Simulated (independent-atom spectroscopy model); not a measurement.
# X-ray reflectivity of Al₂O₃ / Ag / LiF / CoSi₂ / SiO₂

Model calculation of the specular X-ray reflectivity by Parratt recursion with Névot-Croce roughness and Henke factors; no beam divergence or background; θ is the grazing angle of incidence, not 2θ. Photon energy 8047.8 eV; layers from the top.

```
layer  density (g/cm³)  thickness (nm)  roughness of its top (nm)
Al₂O₃              3.6            11.7                       0.14
   Ag             9.36            18.3                       0.75
  LiF             2.37            8.34                        0.5
CoSi₂             4.45            3.97                       0.34
 SiO₂              2.2       substrate                       0.84
```

| θ (°) | log₁₀ R |
| --- | --- |
| 0.07 | 0.00 |
| 0.09 | 0.00 |
| 0.11 | 0.00 |
| 0.13 | -0.01 |
| 0.15 | -0.01 |
| 0.17 | -0.01 |
| 0.19 | -0.01 |
| 0.21 | -0.01 |
| 0.23 | -0.02 |
| 0.25 | -0.02 |
| 0.27 | -0.03 |
| 0.29 | -0.04 |
| 0.31 | -0.06 |
| 0.33 | -0.11 |
| 0.35 | -0.20 |
| 0.37 | -0.31 |
| 0.39 | -0.37 |
| 0.41 | -0.39 |
| 0.43 | -0.49 |
| 0.45 | -0.77 |
| 0.47 | -1.29 |
| 0.49 | -1.19 |
| 0.51 | -1.05 |
| 0.53 | -1.15 |
| 0.55 | -1.44 |
| 0.57 | -1.84 |
| 0.59 | -2.37 |
| 0.61 | -3.16 |
| 0.63 | -3.21 |
| 0.65 | -2.93 |
| 0.67 | -3.22 |
| 0.69 | -2.94 |
| 0.71 | -2.23 |
| 0.73 | -1.88 |
| 0.75 | -1.77 |
| 0.77 | -1.84 |
| 0.79 | -2.14 |
| 0.81 | -2.85 |
| 0.83 | -3.62 |
| 0.85 | -2.60 |

The reflectivity stays below one half from 0.37° on. Away from its ends the grid shows 4 minima deeper than 0.02 in log₁₀ R, and log₁₀ R is -2.6 at 0.85°.
